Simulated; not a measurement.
**Lu2ReP: competing structures**

These are results of DFT PBE, scalar-relativistic, plane waves, PAW, not measurements. All cells share a 420 eV cutoff and Γ-centred k meshes spaced at most about 0.3 Å⁻¹ (about 0.25 or finer for metals, 2π included). No spin polarisation.

Formation energies are uncorrected and refer to the elements' standard structures at the same level. The references include black phosphorus.

These are static total energies at zero pressure. The comparison covers the computed candidates alone. These runs have no spin–orbit coupling, which can matter for Re. The reference form of P is held partly by dispersion forces, which this level lacks.

Invented guesses were relaxed alike, and ends that match in structure were merged. ΔE counts from the first row. Coordination counts Lu or Re atoms around P (for each partner element, those within 1.25 times its shortest distance or 1.15 times the sum of covalent radii, where it is the nearest in units of that sum or under 1.3; a plus sign parts groups by distance over the sum of covalent radii). The ends were matched against large subsets of the Crystallography Open Database and the Materials Project, so a missing match doesn't prove that a structure is unreported.

```
#           reached from  type and space group  atoms  Å³/atom  coordination  ΔE (meV/atom)  gap on mesh (eV)  in databases
1   AlVFe2 type (P4/mmm)      P4/mmm (No. 123)      4     19.0         P 8+2              0              0.00      no match
2  TiAgHg2 type (P4/mmm)      P4/mmm (No. 123)      4     19.1         P 8+4             95              0.00      no match
3            random cell       P-6m2 (No. 187)      4     25.9         P 3+3            721              0.00      no match
4            random cell      P6/mmm (No. 191)      4     22.9         P 2+6            822              0.00      no match
```

The lowest: Space group P4/mmm (No. 123), tetragonal, a = 3.482 Å, c = 6.283 Å. Lu is surrounded by 4 P at 2.90 Å, 4 Re at 2.94 Å, 2 Lu at 3.07–3.21 Å and 4 Lu at 3.48 Å; Re is surrounded by 8 Lu at 2.94 Å, 2 P at 3.14 Å and 4 Re at 3.48 Å; P has 8 Lu at 2.90 Å, 2 Re at 3.14 Å and 4 P at 3.48 Å. Its energy over the elements is −0.43 eV/atom. Whether it is stable depends on the other phases of the system, which aren't compared here. An observed structure of this formula, if there is one, may be missing.

```
Lu Re P
1.0
     3.48233    0.00000    0.00000
     0.00000    3.48233    0.00000
     0.00000    0.00000    6.28252
Lu Re P
2 1 1
Cartesian
  0.0000 0.0000 4.7483
  0.0000 0.0000 1.5343
  1.7412 1.7412 3.1413
  1.7412 1.7412 0.0000
```

The second: Space group P4/mmm (No. 123), tetragonal, a = 4.637 Å, c = 3.549 Å. Around Lu lie 4 P at 2.92 Å, 4 Re at 2.92 Å, 4 Lu at 3.28 Å and 2 Lu at 3.55 Å; Re is surrounded by 8 Lu at 2.92 Å, 4 P at 3.28 Å and 2 Re at 3.55 Å; around P lie 8 Lu at 2.92 Å, 4 Re at 3.28 Å and 2 P at 3.55 Å. Counting Lu or Re atoms around P, the first has P 8+2 and the second has P 8+4. Cells relaxed within their symmetry can be saddle points.

```cif
data_structure
_symmetry_space_group_name_H-M 'P4/mmm'
_symmetry_Int_Tables_number 123
_cell_length_a 4.6370
_cell_length_b 4.6370
_cell_length_c 3.5489
_cell_angle_alpha 90.000
_cell_angle_beta 90.000
_cell_angle_gamma 90.000
_cell_volume 76.31
loop_
_atom_site_label
_atom_site_type_symbol
_atom_site_symmetry_multiplicity
_atom_site_Wyckoff_symbol
_atom_site_fract_x
_atom_site_fract_y
_atom_site_fract_z
_atom_site_occupancy
Lu1 Lu 2 e 0.00000 0.50000 0.50000 1
Re1 Re 1 c 0.50000 0.50000 0.00000 1
P1 P 1 a 0.00000 0.00000 0.00000 1
```

Some candidate types were left out of the draw beforehand, so a known form may be missing.
